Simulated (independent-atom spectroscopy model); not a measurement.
**X-ray reflectivity of WS₂ / SiC**

Model calculation of the specular X-ray reflectivity by Parratt recursion with Névot-Croce roughness and Henke factors; no beam divergence or background; θ is the grazing angle of incidence, not 2θ. Photon energy 8047.8 eV; layers from the top.

```
layer  density (g/cm³)  thickness (nm)  roughness of its top (nm)
  WS₂             6.71            5.31                        0.3
  SiC             3.21       substrate                       0.42
```

| θ (°) | log₁₀ R |
| --- | --- |
| 0.1 | -0.02 |
| 0.15 | -0.03 |
| 0.2 | -0.05 |
| 0.25 | -0.08 |
| 0.3 | -0.48 |
| 0.35 | -0.73 |
| 0.4 | -0.94 |
| 0.45 | -1.14 |
| 0.5 | -1.34 |
| 0.55 | -1.55 |
| 0.6 | -1.77 |
| 0.65 | -2.01 |
| 0.7 | -2.26 |
| 0.75 | -2.54 |
| 0.8 | -2.83 |
| 0.85 | -3.12 |
| 0.9 | -3.32 |
| 0.95 | -3.37 |
| 1 | -3.33 |
| 1.05 | -3.27 |
| 1.1 | -3.24 |
| 1.15 | -3.23 |
| 1.2 | -3.25 |
| 1.25 | -3.29 |
| 1.3 | -3.36 |
| 1.35 | -3.46 |
| 1.4 | -3.57 |
| 1.45 | -3.71 |
| 1.5 | -3.88 |
| 1.55 | -4.06 |
| 1.6 | -4.25 |
| 1.65 | -4.43 |
| 1.7 | -4.54 |
| 1.75 | -4.57 |
| 1.8 | -4.53 |
| 1.85 | -4.48 |
| 1.9 | -4.44 |
| 1.95 | -4.42 |
| 2 | -4.42 |
| 2.05 | -4.44 |

The reflectivity stays below one half from 0.3° on. Away from its ends the grid shows 2 minima deeper than 0.02 in log₁₀ R, and log₁₀ R is -4.4 at 2.05°.
